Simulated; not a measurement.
# TaNO, a strained cell with displaced atoms

```
O Ta N
1.0
     5.07439   -0.04424   -0.09504
    -0.04478    5.23112    0.00927
    -0.99765    0.01725    5.06662
O Ta N
4 4 4
Direct
  0.06107 0.30021 0.35541
  0.94579 0.83014 0.17943
  0.93302 0.65661 0.61853
  0.02200 0.16788 0.86502
  0.27754 0.04228 0.16832
  0.71683 0.55369 0.29759
  0.71615 0.94657 0.75959
  0.33052 0.47602 0.71601
  0.44099 0.72582 0.50078
  0.54740 0.23222 0.98693
  0.56127 0.27086 0.51428
  0.44763 0.77621 0.96901
```

The numbers come from plane-wave PAW DFT: PBE, no spin polarisation, 420 eV, 4×4×4 Γ-centred k points, gaussian occupations (width 0.0203 eV). Nothing was relaxed.

**Question.** What does the stress say?

**Answer.** The pressure is 5.7 GPa (compression positive), so with the atoms held at these fractions the cell would first expand; the forces are large, so a full relaxation may end otherwise. The principal stresses -9.0, 12.5, 13.6 GPa differ, so its shape would change too.

**Question.** Is it stable against the elements?

**Answer.** -1.60 eV an atom against the elements' usual phases (free molecules for gases, crystals otherwise, with no correction for O₂ or N₂), so it is bound against them; other compounds may still compete. Relaxing would lower it.

**Question.** What is the band gap?

**Answer.** The gap is 1.18 eV, indirect (the least direct gap found is 1.79 eV). A semilocal functional usually gives too small a gap.

**Question.** How is the charge shared?

**Answer.** Bader charges in e: Ta +2.63 to +2.74, N -1.55 to -1.47, O -1.20 to -1.17. In the mean Ta gives up most and N takes most.

Origin: a strained cell with displaced atoms, so it need not be a known compound. Caveats: atoms or cell far from equilibrium.

Time and hardware: the run behind this (12 atoms in its input) needed 2.7 min of wall time on 2 threads (processor not recorded). The program was a development build.
